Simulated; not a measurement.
YGa2:
```yaml
crystal:
  lattice:
    - [4.21524, 0.00000, 0.00000]
    - [-2.10762, 3.65050, 0.00000]
    - [0.00000, 0.00000, 4.12095]
  atoms:
    - { symbol: Ga, position: [0.33333, 0.66667, 0.50000] }
    - { symbol: Ga, position: [0.66667, 0.33333, 0.50000] }
    - { symbol: Y, position: [0.00000, 0.00000, 0.00000] }
```

Relaxed with PBE. Special points in fractions of this cell's reciprocal vectors: Γ (0.000, 0.000, 0.000); M (0.500, 0.000, 0.000); K (0.333, 0.333, 0.000); A (0.000, 0.000, 0.500); L (0.500, 0.000, 0.500); H (0.333, 0.333, 0.500).

Question: List the band energies nearest the Fermi level at these points for PBE (plane waves, PAW).

Answer: In eV from the Fermi level; about four levels below and three above (degenerate sets whole), none deeper than 8.9 eV; points with the same levels are listed once.

```csv
k,below,above
Γ,-0.84 -0.84 -0.17 -0.07,1.12 2.96 2.96
M,-6.46 -1.30 -0.83 -0.52,2.57 3.43 3.48
K,-6.49 -6.49 -4.11,0.35 0.35 2.34 2.34
A,-8.68 -4.35,0.76 0.76 0.79 0.79
L,-5.30 -2.13 -1.67 -1.47,2.01 3.78 3.91
H,-6.39 -6.39 -2.71 -1.30 -1.30,2.82 3.83 3.83
```

Space group P6/mmm. The workflow started from an entry of the Crystallography Open Database (COD). Its standing as an ambient phase is unchecked. Symmetry was held in the PBE relaxation; whether a distortion lowers the energy is not shown. The run is not spin-polarised. Spin–orbit coupling is left out wherever it is not named.

Potentials: the later of the program's two PAW sets.
